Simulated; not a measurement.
# IrRu under strains and displacements

Theory: DFT PBEsol, scalar-relativistic, plane waves, PAW.

Settings: cutoff 420 eV, Γ-centred mesh 18×18×10 on the computed 2-atom cell, Gaussian smearing of 0.10 eV; no spin polarisation.

Reference cell:

```yaml
crystal:
  lattice:
    - [2.72491, 0.00000, 0.00000]
    - [-1.36246, 2.35984, 0.00000]
    - [0.00000, 0.00000, 4.33070]
  atoms:
    - { symbol: Ru, position: [0.66667, 0.33333, 0.00000] }
    - { symbol: Ir, position: [0.00000, 0.00000, 0.50000] }
```

Each variant moves atoms of this cell by the vectors given, if any (Å), and then applies a symmetric strain (tensor components, Cartesian axes). The reference cell isn't relaxed at this level. Energies are per atom at zero smearing, counted from the lowest variant. Pressure is positive in compression.

1. strain (xx yy zz yz xz xy, %) 3.50 3.50 2.00 0.00 0.00 0.00
2. strain (xx yy zz yz xz xy, %) 6.89 6.89 0.90 0.00 0.00 0.00
3. strain (xx yy zz yz xz xy, %) 1.35 1.35 2.85 0.00 0.00 0.00
4. strain (xx yy zz yz xz xy, %) -0.10 -0.10 -9.10 0.00 0.00 0.00

```
variant  ΔE (meV/atom) P (GPa) space group
      1           81.3   -29.62        P-6m2
      2          282.2   -37.97        P-6m2
      3            0.0   -22.19        P-6m2
      4          184.6    42.20        P-6m2
```

Spin–orbit coupling is left out, which can shift energies with elements as heavy as these.

Time and hardware: 4 timed runs behind this (PBEsol single point; inputs of 2 atoms) needed 16 to 25 s of wall time each, on one thread (processor not recorded). Launch command: `dft run input.yaml --threads 1 --pin off --max-ram 1331MiB --backend cpu --events-out ev --progress --plain --runs-dir out`. The program was a development build.
